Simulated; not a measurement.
# ZnSeO₃ (P1) at 3 levels of theory

One geometry, relaxed with PBE; plane waves with PAW potentials, scalar-relativistic. No spin polarisation. Gaps are the least over mesh and band path; pressure is positive in compression.

```
CELL_PARAMETERS angstrom
3.70455 0.00913 -0.00474
0.59935 4.74123 0.01927
0.63866 1.15744 4.61929
ATOMIC_POSITIONS crystal
Zn 0.54016 0.48151 0.46604
Se 0.85114 0.82885 0.81376
O 0.00266 0.59197 0.58259
O 0.55483 0.05373 0.58620
O 0.55119 0.60395 0.04142
```

```json
{"level": "PBE", "cutoff (eV)": "420", "k mesh": "6×6×6", "gap (eV)": "3.68", "pressure (GPa)": "0.0"}
```

Q: What comes out on the same cell with r2SCAN, PBEsol?

A:
```json
{"level": "r2SCAN", "cutoff (eV)": "500", "k mesh": "6×6×6", "gap (eV)": "4.23", "pressure (GPa)": "-4.5"}
{"level": "PBEsol", "cutoff (eV)": "420", "k mesh": "6×6×6", "gap (eV)": "3.59", "pressure (GPa)": "-3.6"}
```

The structure comes from a generated guess; another structure or a mixture of phases may lie lower.

Timing: 4 of the runs behind this (inputs of 5 atoms) needed 6 to 9.6 min of wall time each, on one thread of Intel Xeon at 2.5 GHz (Skylake/Cascade Lake). For example: PBE single point, 6 min; r2SCAN single point, 9.6 min. This isn't a like-for-like benchmark. The hosts were shared, and the program was a development build.
